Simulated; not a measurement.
Input:

Input:
```yaml
crystal:
  lattice:
    - [3.031499995, 0.0, 0.0]
    - [-1.5157499975, 2.6253560072, 0.0]
    - [0.0, 0.0, 40.0]
  periodic: [true, true, false]
  atoms:
    - { symbol: H, position: [0.3333333333, 0.6666666667, 0.4130667] }
    - { symbol: O, position: [0.3333333333, 0.6666666667, 0.4375667] }
    - { symbol: W, position: [0.6666666667, 0.3333333333, 0.4687833] }
    - { symbol: C, position: [0.0, 0.0, 0.5] }
    - { symbol: W, position: [0.3333333333, 0.6666666667, 0.5312167] }
    - { symbol: O, position: [0.6666666667, 0.3333333333, 0.5624333] }
    - { symbol: H, position: [0.6666666667, 0.3333333333, 0.5869333] }
kpoints:
  mp_grid: { grid: [12, 12, 1] }
basis: { xc_grid: 2 }
hamiltonian:
  xc: pbe
  pseudopotentials: { kind: paw }
scf:
  occupations: { method: gaussian, width: 0.05 }
relax:
  f_tol: 0.02
  max_steps: 150
  cell: {}
output:
  eigenvalues: true
```

Output (shortened):

```
Pseudopotential: H, paw, valence charge 1
Pseudopotential: O, paw, valence charge 6
Pseudopotential: W, paw, valence charge 14
Pseudopotential: C, paw, valence charge 4
Functional definition: PBE
Crystal: 7 atoms, lattice volume = 318.351 Å³
Basis set: ecut = 420 eV, 6169 PW (Γ), exchange–correlation on 48×48×540 points (8 copies of the dense FFT grid, shifted against one another)
Bands: 30, of which v1, the nominal top of the filled ones, is band 23 counted from 1 (22 counted from 0)
Symmetry: 12 space group operations
Space group: P-3m1 (ITA 164), of the structure as read, at distance tolerance 6.8e-5 Å
k-points: 19 of 144
SCF 1 converged in 8 iterations: F = -22184.162958 eV  dr2 = 1.51e-8
relax step   1: F+E_penalty+E_count = -22184.16295836 eV  Δ(F+E_penalty+E_count) = +0.000e0 eV  max|allowed force component| = 1.748e0 eV/Å  Δτ_max = 0.0000 Å  P = +2.619 N/m  Ω = 318.351 Å³  fix = [c, alpha, beta]  reactions: c +0.000 N/m  (8 SCF iters, dr2 …
Crystal: 7 atoms, lattice volume = 309.575 Å³
Basis set: ecut = 420 eV, 5881 PW (Γ), exchange–correlation on 48×48×540 points (8 copies of the dense FFT grid, shifted against one another)
SCF 2 converged in 11 iterations: F = -22184.632184 eV  dr2 = 2.61e-8
relax step   2: F+E_penalty+E_count = -22184.63218394 eV  Δ(F+E_penalty+E_count) = -4.692e-1 eV  max|allowed force component| = 5.496e-1 eV/Å  Δτ_max = 0.1949 Å  P = -2.255 N/m  Ω = 309.575 Å³  energy of the carried Pulay correction = +7.235e-3 eV  fix = [c, …
Crystal: 7 atoms, lattice volume = 292.489 Å³
Basis set: ecut = 420 eV, 5653 PW (Γ), exchange–correlation on 48×48×540 points (8 copies of the dense FFT grid, shifted against one another)
SCF 3 converged in 9 iterations: F = -22184.716852 eV  dr2 = 1.04e-7
relax step   3: F+E_penalty+E_count = -22184.71685188 eV  Δ(F+E_penalty+E_count) = -8.467e-2 eV  max|allowed force component| = 6.521e-1 eV/Å  Δτ_max = 0.1570 Å  P = +2.738 N/m  Ω = 292.489 Å³  energy of the carried Pulay correction = +2.192e-2 eV  fix = [c, …
Crystal: 7 atoms, lattice volume = 297.819 Å³
Basis set: ecut = 420 eV, 5761 PW (Γ), exchange–correlation on 48×48×540 points (8 copies of the dense FFT grid, shifted against one another)
SCF 4 converged in 7 iterations: F = -22184.732507 eV  dr2 = 3.67e-7
relax step   4: F+E_penalty+E_count = -22184.73250717 eV  Δ(F+E_penalty+E_count) = -1.566e-2 eV  max|allowed force component| = 1.741e-1 eV/Å  Δτ_max = 0.0386 Å  P = -0.316 N/m  Ω = 297.819 Å³  energy of the carried Pulay correction = +1.725e-2 eV  fix = [c, …
Crystal: 7 atoms, lattice volume = 296.454 Å³
Basis set: ecut = 420 eV, 5737 PW (Γ), exchange–correlation on 48×48×540 points (8 copies of the dense FFT grid, shifted against one another)
SCF 5 converged in 6 iterations: F = -22184.737293 eV  dr2 = 1.74e-7
relax step   5: F+E_penalty+E_count = -22184.73729323 eV  Δ(F+E_penalty+E_count) = -4.786e-3 eV  max|allowed force component| = 6.268e-2 eV/Å  Δτ_max = 0.0191 Å  P = -0.881 N/m  Ω = 296.454 Å³  energy of the carried Pulay correction = +1.844e-2 eV  fix = [c, …
Crystal: 7 atoms, lattice volume = 294.510 Å³
Basis set: ecut = 420 eV, 5713 PW (Γ), exchange–correlation on 48×48×540 points (8 copies of the dense FFT grid, shifted against one another)
SCF 6 converged in 5 iterations: F = -22184.740375 eV  dr2 = 2.16e-7
relax step   6: F+E_penalty+E_count = -22184.74037499 eV  Δ(F+E_penalty+E_count) = -3.082e-3 eV  max|allowed force component| = 3.492e-2 eV/Å  Δτ_max = 0.0088 Å  P = -0.136 N/m  Ω = 294.510 Å³  energy of the carried Pulay correction = +2.014e-2 eV  fix = [c, …
Crystal: 7 atoms, lattice volume = 294.459 Å³
Basis set: ecut = 420 eV, 5701 PW (Γ), exchange–correlation on 48×48×540 points (8 copies of the dense FFT grid, shifted against one another)
SCF 7 converged in 5 iterations: F = -22184.740492 eV  dr2 = 7.23e-8
relax step   7: F+E_penalty+E_count = -22184.74049170 eV  Δ(F+E_penalty+E_count) = -1.167e-4 eV  max|allowed force component| = 1.270e-2 eV/Å  Δτ_max = 0.0015 Å  P = +0.004 N/m  Ω = 294.459 Å³  energy of the carried Pulay correction = +2.018e-2 eV  fix = [c, …
Crystal: 7 atoms, lattice volume = 294.459 Å³
Basis set: ecut = 420 eV, 5701 PW (Γ), exchange–correlation on 40×40×540 points (8 copies of the dense FFT grid, shifted against one another)
SCF 8 converged in 8 iterations: F = -22184.727542 eV  dr2 = 1.27e-11
relax step   8: F+E_penalty+E_count = -22184.72754156 eV  Δ(F+E_penalty+E_count) = +1.295e-2 eV  max|allowed force component| = 1.016e-2 eV/Å  Δτ_max = 0.0000 Å  P = -0.339 N/m  Ω = 294.459 Å³  fix = [c, alpha, beta]  reactions: c  0.000 N/m  stress off …
Crystal: 7 atoms, lattice volume = 293.657 Å³
SCF 9 converged in 6 iterations: F = -22184.728434 eV  dr2 = 7.32e-8
relax step   9: F+E_penalty+E_count = -22184.72843417 eV  Δ(F+E_penalty+E_count) = -8.926e-4 eV  max|allowed force component| = 7.692e-3 eV/Å  Δτ_max = 0.0044 Å  P = +0.006 N/m  Ω = 293.657 Å³  energy of the carried Pulay correction = +6.844e-4 eV  fix = [c, …
Crystal: 7 atoms, lattice volume = 293.657 Å³
SCF 10 converged in 6 iterations: F = -22184.727714 eV  dr2 = 2.00e-11
relax step  10: F+E_penalty+E_count = -22184.72771428 eV  Δ(F+E_penalty+E_count) = +7.199e-4 eV  max|allowed force component| = 7.720e-3 eV/Å  Δτ_max = 0.0000 Å  P = -0.004 N/m  Ω = 293.657 Å³  fix = [c, alpha, beta]  reactions: c  0.000 N/m  stress off …
SCF converged after 6 iterations
Free energy (F): -22184.727714 eV
Harris-Foulkes:  -22184.727714 eV  (|F-HF|=1.06e-10)
Internal energy: -22184.721712 eV  (E = F + TS)
E sigma→0 (E₀):  -22184.724713 eV
Entropy (-TS):   -0.006002 eV (-0.857 meV/atom)
Fermi energy:    -2.473016 eV
--- Per-component energies (eV) ---
  E_band       = -1143.145453
  E_kinetic    = 1372.173920
  E_local      = -202715.968345  (includes V_loc(G=0)·N_el)
  E_nonlocal   = 128.382132
  E_hartree    = 100575.075311
  E_xc         = -746.317076
  E_vxc        = -747.286550  (∫ρ·V_xc dr)
  E_paw        = -17542.297763  (= ΣΔE_a)
  E_vpaw       = -330.599887  (= ΣTr[D̂ρ^β])
  E_aug_tail   = 0.002522  (compensation charges beyond the density's cutoff)
  E_ewald      = 96744.227588
  E_smearing   = -0.006002  (= −TS)
  E_closure    =  0.000000  (closes the sum)
  Σ components = -22184.727714   (vs F -22184.727714, Δ=0.00e0)
--- Forces (eV/Å), atoms counted from 1 ---
  atom   1  H      0.00000000     0.00000000     0.00124544
  atom   2  O      0.00000000     0.00000000    -0.00329095
  atom   3  W      0.00000000     0.00000000     0.00771995
  atom   4  C      0.00000000     0.00000000     0.00000000
  atom   5  W      0.00000000     0.00000000    -0.00771995
  atom   6  O      0.00000000     0.00000000     0.00329095
  atom   7  H      0.00000000     0.00000000    -0.00124544
  max |Σ_I F_I| component: 3.73e-17 eV/Å
--- 2D stress c σ (N/m, compression-positive) ---
       -0.003819       0.000000       0.000000
        0.000000      -0.003819       0.000000
        0.000000       0.000000       0.000000
  P = ½ c Tr σ = -0.0038 N/m
--- Band table (eV; the first three rows and the last of 19) ---
  k-point 0: bands = ["-77.7322", "-77.7188", "-42.3162", "-42.0541", "-41.6020", "-41.6020", "-41.5851", "-41.5851", "-24.9193", "-24.8881", "-16.9061", "-13.8596", "-12.7191", "-9.7151", "-8.3147", "-8.3147", "-7.8312", "-7.8312", "-6.4375", "-5.7933", …
  k-point 1: bands = ["-77.7282", "-77.7153", "-42.3031", "-42.0490", "-41.6574", "-41.6392", "-41.6163", "-41.5956", "-24.8790", "-24.8520", "-16.7786", "-13.7349", "-12.7724", "-9.7521", "-8.3873", "-8.2691", "-7.9683", "-7.8398", "-6.5410", "-6.0397", …
  k-point 2: bands = ["-77.7173", "-77.7055", "-42.2671", "-42.0374", "-41.8047", "-41.7843", "-41.6538", "-41.6255", "-24.7706", "-24.7539", "-16.4305", "-13.4369", "-12.8868", "-9.8730", "-8.5979", "-8.2418", "-8.1982", "-7.8893", "-7.5057", "-6.1800", …
  k-point 18: bands = ["-77.6618", "-77.6618", "-42.1800", "-42.1674", "-42.1674", "-42.1111", "-41.9928", "-41.9928", "-24.2731", "-24.2731", "-14.6642", "-12.7092", "-12.7092", "-10.0339", "-10.0339", "-9.9493", "-9.8516", "-8.6264", "-8.6264", "-8.4076", …
--- Relaxed structure (8 steps of the walk, 8 accepted, 2 SCFs on fresh bases) ---
  F+E_penalty+E_count = -22184.72771428 eV   max|allowed force component| = 7.720e-3 eV/Å   (the final SCF, on the basis selected at the relaxed cell)
  cell:  # Å, volume = 293.6575 Å³
    - [2.9115565180567473, 0.0, -7.649473238180295e-81]
    - [-1.4557782590283737, 2.5214819091913085, -1.3536864419592264e-81]
    - [-1.0093317830590414e-79, -7.889860341692037e-80, 40.0]
  atoms:
    - { symbol: H, position: [0.3333333333333333, 0.6666666666666666, 0.40452505017979795] }
    - { symbol: O, position: [0.3333333333333333, 0.6666666666666666, 0.4291823233721246] }
    - { symbol: W, position: [0.6666666666666666, 0.3333333333333333, 0.46624726980171244] }
    - { symbol: C, position: [0.0, 0.0, 0.5] }
    - { symbol: W, position: [0.3333333333333333, 0.6666666666666666, 0.5337527301982876] }
    - { symbol: O, position: [0.6666666666666666, 0.3333333333333333, 0.5708176766278754] }
    - { symbol: H, position: [0.6666666666666666, 0.3333333333333333, 0.5954749498202021] }
```

Cost: around 4 core-minutes (rough) on shared cores.

The layer was typed in or built on a layer type; whether it exists free-standing was not checked. The cell was relaxed with PBE under the symmetry of its start; whether a distortion lowers the energy is not shown. No spin polarisation was allowed. No Hubbard U is applied. Spin–orbit coupling is left out wherever it is not named.

Potentials: the later of the program's two PAW sets.

The program is a plane-wave DFT code.
